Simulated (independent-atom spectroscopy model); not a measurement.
## Ion backscattering of Ca₃V₂Bi₂O₁₂

Material: Ca₃V₂Bi₂O₁₂, density 4.693 g/cm³ (from a DFT-relaxed cell). Calculated for a thin film: kinematic factor at the mean atomic weight, Rutherford cross section in the laboratory frame with L'Ecuyer screening, area = atoms × cross section. Energy loss, isotope splitting and nuclear resonances are left out, resolution is ideal, and atoms about as light as the ion give no peak.

Input settings:

```yaml
task: "rbs"
elements: ["Ca", "V", "Bi", "O"]
counts: [3, 2, 2, 12]
density: 4.693   # g/cm^3
ion: "He"
ion_energy: 2.3   # MeV
scattering_angle: 150   # deg
```

Conditions: 2.3 MeV ⁴He ions, scattering angle 150°.

```csv
energy (keV),assignment,relative intensity,kinematic factor,cross section (b/sr)
885,O,5.1,0.3848,0.0643
1582,Ca,8.7,0.6879,0.441
1714,V,7.7,0.7454,0.587
2141,Bi,100.0,0.9310,7.63
```
